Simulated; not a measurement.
How far is this Hf₂SnO₆ from the hull?

Theory: DFT PBE, scalar-relativistic, plane waves, PAW. Settings: cutoff 420 eV, Γ-centred meshes spaced at most about 0.3 Å⁻¹ (2π included), Gaussian smearing. No spin polarisation.

Formation energies are uncorrected and refer to the elements' standard structures at the same level (O₂ as a molecule). The references include grey tin.

All energies are static (0 K, no zero-point motion). These runs have no spin–orbit coupling, which can matter for Hf.

The competitors are the elements and 11 reference phases of this chemical system (from databases or known types, among them Hf3Sn, Hf5Sn3, Hf5Sn4, HfO2, HfSn, HfSn2, Sn2O, Sn3O), relaxed at the same level; other known phases may be missing.

The candidate was reached from: Hf and Sn ordered on fluorite sites.

```cif
data_structure
_symmetry_space_group_name_H-M 'P 1'
_symmetry_Int_Tables_number 1
_cell_length_a 8.0861
_cell_length_b 8.0861
_cell_length_c 8.0861
_cell_angle_alpha 154.151
_cell_angle_beta 154.151
_cell_angle_gamma 36.880
_cell_volume 100.37
loop_
_atom_site_label
_atom_site_type_symbol
_atom_site_fract_x
_atom_site_fract_y
_atom_site_fract_z
_atom_site_occupancy
Hf1 Hf 0.83273 0.83273 0.00000 1
Hf2 Hf 0.16728 0.16728 0.00000 1
Sn1 Sn 0.50000 0.50000 0.00000 1
O1 O 0.75000 0.25000 0.50000 1
O2 O 0.08409 0.58409 0.50000 1
O3 O 0.41591 0.91591 0.50000 1
O4 O 0.58409 0.08409 0.50000 1
O5 O 0.91591 0.41591 0.50000 1
O6 O 0.25000 0.75000 0.50000 1
```

Q: Where does it stand against these competitors?

A: Not stable. Its formation energy is -2.683 eV/atom. The lowest competing mixture at this composition is this:

```
phase         space group             source  share of atoms  ΔE_f (eV/atom)
 HfO2     P2_1/c (No. 14)  Materials Project          0.6667          -3.461
 SnO2  P4_2/mnm (No. 136)  Materials Project          0.3333          -1.612
```

The mixture lies at -2.845 eV/atom, and the candidate lies 162 meV/atom above it (161 meV/atom from unrounded values). The candidate matches no cell in the subsets of the Crystallography Open Database and the Materials Project at hand. It is metastable at best. Whether it is a true minimum wasn't tested by phonons.
